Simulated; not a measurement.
Question: Ti5Si3 in space group P6_3/mcm (No. 193; Ti on 4d, Ti on 6g, Si on 6g) is relaxed with DFT-r²SCAN with PAW potentials. What lattice parameters of the conventional cell result?

Answer: a = 7.446 Å, c = 5.109 Å.

Question: Give the free coordinates with the occupied sites.

Answer: In one choice of origin and axes:

```json
[
 {"atom": "Ti", "site": "4d", "symmetry": "3.2", "x": "0.3333", "y": "0.6667", "z": "0.0000"},
 {"atom": "Ti", "site": "6g", "symmetry": "m2m", "x": "0.2505", "y": "0.2505", "z": "0.7500"},
 {"atom": "Si", "site": "6g", "symmetry": "m2m", "x": "0.3919", "y": "0.3919", "z": "0.2500"}
]
```

Question: Is it a metal or does it have a gap at this level?

Answer: No gap at this level.

The workflow started from a Materials Project entry (that database holds measured and hypothetical structures alike); the Crystallography Open Database files this formula in space group No. 193, but the cells were not matched. Its standing as an ambient phase is unchecked. The cell was relaxed with r²SCAN under the symmetry of its start; whether a distortion lowers the energy is not shown. No spin polarisation was allowed.

Potentials: the later of the program's two PAW sets.
